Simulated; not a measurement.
H in Cd

Level of theory: DFT PBE, scalar-relativistic, plane waves, PAW.

Cutoff 420 eV; k points 14×14×14 on the computed 1-atom cell (Γ-centred); Gaussian smearing, width 0.10 eV; no spin polarisation for the host; each changed cell takes a mesh and smearing chosen by its own gap and starts from the host's moments or customary ones, or runs without spin. Cells and atoms are relaxed to the nearest stationary point that keeps the symmetry of their start (forces under 0.02 to 0.04 eV/Å, stress under 0.1 to 0.2 GPa); energies are at zero smearing, without zero-point or thermal terms.

Relaxed host (gap on the mesh 0 eV):

```yaml
crystal:
  lattice:
    - [0.00000, 2.24995, 2.24995]
    - [2.24995, 0.00000, 2.24995]
    - [2.24995, 2.24995, 0.00000]
  atoms:
    - { symbol: Cd, position: [0.00000, 0.00000, 0.00000] }
```

Cases: (1) 1 H in a 1×1×1 repeat of the cell, at (0.500 0.500 0.500) in fractions of that repeat, 2.25 Å from the nearest atom of the relaxed host; (2) 2 H in a 1×1×1 repeat of the cell, at (0.250 0.250 0.250), (0.750 0.750 0.750) in fractions of that repeat, 1.95 Å from the nearest atom of the relaxed host; (3) 1 H in a 2×2×2 repeat of the cell, at (0.250 0.250 0.250) in fractions of that repeat, 2.25 Å from the nearest atom of the relaxed host; (4) 1 H in a 2×2×2 repeat of the cell, at (0.125 0.125 0.125) in fractions of that repeat, 1.95 Å from the nearest atom of the relaxed host.

Question: Give the energy per H taken from half an H2 molecule (negative: uptake is favourable), the swelling and the final surroundings.

Answer:
```json
{"case": "1", "formula": "CdH", "energy per H (eV)": "1.19", "ΔV (%)": "+23.6", "principal strains (%)": "+7.3 +7.3 +7.3", "nearest host atoms of the first H": "6 (Cd) from 2.41 Å"}
{"case": "2", "formula": "CdH2", "energy per H (eV)": "0.84", "ΔV (%)": "+46.0", "principal strains (%)": "+13.4 +13.4 +13.4", "nearest host atoms of the first H": "4 (Cd) from 2.21 Å"}
{"case": "3", "formula": "Cd8H", "energy per H (eV)": "1.22", "ΔV (%)": "+3.4", "principal strains (%)": "+1.1 +1.1 +1.1", "nearest host atoms of the first H": "6 (Cd) from 2.32 Å"}
{"case": "4", "formula": "Cd8H", "energy per H (eV)": "0.84", "ΔV (%)": "+4.2", "principal strains (%)": "+1.4 +1.4 +1.4", "nearest host atoms of the first H": "4 (Cd) from 2.08 Å"}
```

Each ion keeps what symmetry its start has, so a lower place off a symmetric site can be missed, above all for H.

Relaxed structure of case 4, the lowest per ion:

```cif
data_structure
_symmetry_space_group_name_H-M 'P 1'
_symmetry_Int_Tables_number 1
_cell_length_a 6.4510
_cell_length_b 6.4510
_cell_length_c 6.4510
_cell_angle_alpha 60.000
_cell_angle_beta 60.000
_cell_angle_gamma 60.000
_cell_volume 189.83
loop_
_atom_site_label
_atom_site_type_symbol
_atom_site_fract_x
_atom_site_fract_y
_atom_site_fract_z
_atom_site_occupancy
Cd1 Cd 0.99347 0.99347 0.99347 1
Cd2 Cd 0.99347 0.99347 0.51959 1
Cd3 Cd 0.99347 0.51959 0.99347 1
Cd4 Cd 0.00054 0.49982 0.49982 1
Cd5 Cd 0.51959 0.99347 0.99347 1
Cd6 Cd 0.49982 0.00054 0.49982 1
Cd7 Cd 0.49982 0.49982 0.00054 1
Cd8 Cd 0.49982 0.49982 0.49982 1
H1 H 0.12500 0.12500 0.12500 1
```

In CdH2 a bond of the host changes by more than 0.6 Å or the volume by a third: the framework has rearranged or swollen or shrunk strongly, and the figure may no longer describe a topotactic step.

This form of Cd, the host, isn't the element's usual structure.

Cost: 5 runs of about 2.8 core-minutes in all, on Arm Neoverse V2 (shared hosts).